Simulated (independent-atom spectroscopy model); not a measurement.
## X-ray reflectivity of Fe / Sc / TiSi₂ / InSb / MgO

Model calculation of the specular X-ray reflectivity by Parratt recursion with Névot-Croce roughness and Henke factors; no beam divergence or background; θ is the grazing angle of incidence, not 2θ. Photon energy 6930.3 eV; layers from the top.

```tsv
layer	density (g/cm³)	thickness (nm)	roughness of its top (nm)
Fe	7.43	15.6	0.14
Sc	2.89	23.6	0.94
TiSi₂	3.7	7.71	0.57
InSb	5.75	5.78	0.85
MgO	3.58	substrate	0.31
```

(θ (°), log₁₀ R): (0.070, 0.00), (0.090, 0.00), (0.110, -0.01), (0.130, -0.01), (0.150, -0.01), (0.170, -0.01), (0.190, -0.01), (0.210, -0.01), (0.230, -0.01), (0.250, -0.02), (0.270, -0.02), (0.290, -0.02), (0.310, -0.03), (0.330, -0.03), (0.350, -0.05), (0.370, -0.09), (0.390, -0.12), (0.410, -0.14), (0.430, -0.23), (0.450, -0.47), (0.470, -0.72), (0.490, -0.94), (0.510, -1.57), (0.530, -2.07), (0.550, -1.47), (0.570, -1.47), (0.590, -1.60), (0.610, -1.40), (0.630, -1.24), (0.650, -1.30), (0.670, -1.61), (0.690, -2.04), (0.710, -2.00), (0.730, -1.91), (0.750, -2.14), (0.770, -2.85), (0.790, -2.85), (0.810, -2.32), (0.830, -2.20), (0.850, -2.24), (0.870, -2.26), (0.890, -2.23), (0.910, -2.24), (0.930, -2.32), (0.950, -2.39), (0.970, -2.41), (0.990, -2.49), (1.010, -2.73), (1.030, -3.10), (1.050, -3.14), (1.070, -2.93), (1.090, -2.92), (1.110, -3.06), (1.130, -3.05), (1.150, -2.86), (1.170, -2.77), (1.190, -2.84), (1.210, -2.95), (1.230, -2.93), (1.250, -2.84)

The reflectivity stays below one half from 0.45° on. Away from its ends the grid shows 8 minima deeper than 0.02 in log₁₀ R, and log₁₀ R is -2.8 at 1.25°.
